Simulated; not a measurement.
A generated cell, not matched to a known phase here, of Ni2N: P-62m (No. 189), hP9; a = 5.732 Å, b = 5.732 Å, c = 3.063 Å, α = 90.00°, β = 90.00°, γ = 120.00°; Ni 3g (0.300, 0.300, 0.500); Ni 3f (0.000, 0.377, 0.000); N 2c (0.333, 0.667, 0.000); N 1b (0.000, 0.000, 0.500). Level of theory: PBEsol (plane waves to 420 eV, PAW, scalar-relativistic). Element references, the lowest calculated here: Ni (Fm-3m, ferromagnetic), N (Pa-3); gases are represented by their molecular solids.

Q: What is the computed formation energy of this P-62m form of Ni2N from the elements (PBEsol)?

A: 0.40 eV/atom.

Q: How does this cell stand against the other phases calculated?

A: It lies 0.44 eV/atom above their hull: Ni2N → 0.67 Ni3N + 0.33 N (Ni3N P6₃22, N Pa-3) releases that much. A lower structure of this composition may exist.

This is the hull of the energies calculated here, no anion corrections; phases that were not calculated are missing from it. Values are rounded to 0.01 eV/atom. Not shown to be the ambient phase of their composition (a lower form may be missing, and a cell relaxed within its start's symmetry can be a saddle point): Ni2N (P-62m). The compounds carry no spin polarisation. A magnetic state may lie lower.
